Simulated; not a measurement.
The numbers come from plane-wave PAW DFT: r2SCAN, no spin polarisation, 500 eV, 5×5×5 Γ-centred k points, fermi-dirac occupations (width 0.1 eV). Nothing was relaxed.

Computed maps in the lattice plane spanned by b (left to right, 6.81 Å, 21 points from zero) and c (bottom to top, 6.81 Å, 21 points from zero), 90° apart, at height 0.000 along a. The fields are smooth PAW ones with compensation charges, not the true ones near nuclei.

Valence density. Digits on a logarithmic scale: 0 up to 0.03 e/Å³, each further digit a factor of 1.6, 9 from 1.3 e/Å³ up:
```
000000000011000000000
000011110000001111000
000112111000011121100
001122221000012222110
001222221000012222210
001222221100112222210
001233321100112333210
012344443100134444321
113566664211246666531
124798885311358889742
124798885311358889742
113566664211246666531
012344443100134444321
001233321100112333210
001222221100112222210
001222221000012222210
001122221000012222110
000112111000011121100
000011110000001111000
000000000011000000000
000000000111100000000
```

ELF. Ten even steps from '0' (0.02) to '9' (1.00):
```
000000000000000000000
001223210000001232210
002455431000013455420
002455432000023455420
002344332100123344320
001222111000011122210
000111110000001111100
001355542000024555310
005999997200279999950
018999999500599999981
018999999500599999981
005999997200279999950
001355542000024555310
000111110000001111100
001222111000011122210
002344332100123344320
002455432000023455420
002455431000013455420
001223210000001232210
000000000000000000000
000000000000000000000
```

The cell is SbH3. Which atoms lie within 0.2 Å of this plane, and where (fractions of b and c)?

H at (0.68, 0.50), H at (0.32, 0.50), H at (0.18, 0.50), H at (0.82, 0.50). The whole cell:
```
Sb H
1.0
     6.80610    0.00000    0.00000
     0.00000    6.80610    0.00000
     0.00000    0.00000    6.80610
Sb H
4 12
Direct
  0.25000 0.25000 0.25000
  0.25000 0.75000 0.75000
  0.75000 0.75000 0.25000
  0.75000 0.25000 0.75000
  0.18400 0.50000 0.00000
  0.00000 0.68400 0.50000
  0.81600 0.50000 0.00000
  0.00000 0.31600 0.50000
  0.00000 0.18400 0.50000
  0.50000 0.00000 0.68400
  0.00000 0.81600 0.50000
  0.50000 0.00000 0.31600
  0.31600 0.50000 0.00000
  0.50000 0.00000 0.18400
  0.68400 0.50000 0.00000
  0.50000 0.00000 0.81600
```

Origin: a known structure type with other elements, at an estimated volume, so it need not be a known compound. Caveats: atoms or cell far from equilibrium.

Cost: the run behind this (16 atoms in its input) took 2 min of wall time on one thread (processor not recorded). The program was a development build.
